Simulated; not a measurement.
The relaxed structure here is a generated cell of MgB2: the first start was made by placing the elements on the sites of a structure type, and the end was not matched to a known phase here, so it may be hypothetical. Known forms of MgB2 include space group No. 191.

The end point of a relaxation of MgB₂. These are PBEsol (plane waves to 420 eV, PAW, scalar-relativistic) values and carry that method's errors.

```
CELL_PARAMETERS angstrom
      1.52538    -2.73525     0.00000
      1.52538     2.73525     0.00000
      0.00000     0.00000    15.53315
ATOMIC_POSITIONS crystal
  B  0.73679 0.26321 0.54949
  B  0.58564 0.41436 0.05212
  B  0.41436 0.58564 0.55212
  B  0.26321 0.73679 0.04949
  B  0.41436 0.58564 0.94788
  B  0.26321 0.73679 0.45051
  B  0.73679 0.26321 0.95051
  B  0.58564 0.41436 0.44788
  Mg 0.06614 0.93386 0.65806
  Mg 0.93386 0.06614 0.15806
  Mg 0.06614 0.93386 0.84194
  Mg 0.93386 0.06614 0.34194
```

Find the space group and the Wyckoff positions (tolerance 0.01 Å).

Space group Cmcm (No. 63); a = 3.051 Å, b = 5.471 Å, c = 15.533 Å, α = β = γ = 90.00°

```json
[
 {"atom": "B", "site": "8f", "symmetry": "m..", "x": "0.0000", "y": "0.2632", "z": "0.0495"},
 {"atom": "B", "site": "8f", "symmetry": "m..", "x": "0.0000", "y": "0.5856", "z": "0.0521"},
 {"atom": "Mg", "site": "8f", "symmetry": "m..", "x": "0.0000", "y": "0.0661", "z": "0.6581"}
]
```

Give the shortest distances between elements (the closest pairs, up to four, under 3.6 Å).

B–B 1.76 Å; B–Mg 2.39 Å; Mg–Mg 2.86 Å.

| Item | Result |
|---|---|
| Volume per atom | 10.80 Å³ |
| Band gap | no gap (metallic) |
| Density of states at the Fermi level | about 0.18 states/eV/atom (0.05 eV Fermi–Dirac broadening, 17×17×3 k-mesh) |

No spin polarisation in the result.

The run could not lose the symmetry of its start: the end is stationary, and may be a saddle point rather than a minimum.

It was reached from a disturbed copy of a hypothetical P6/mmm (No. 191) cell of the Cu2Te type, against which it lies -0.15 eV/atom. That cell is not the known MgB2, which has the AlB2 type in the same space group.
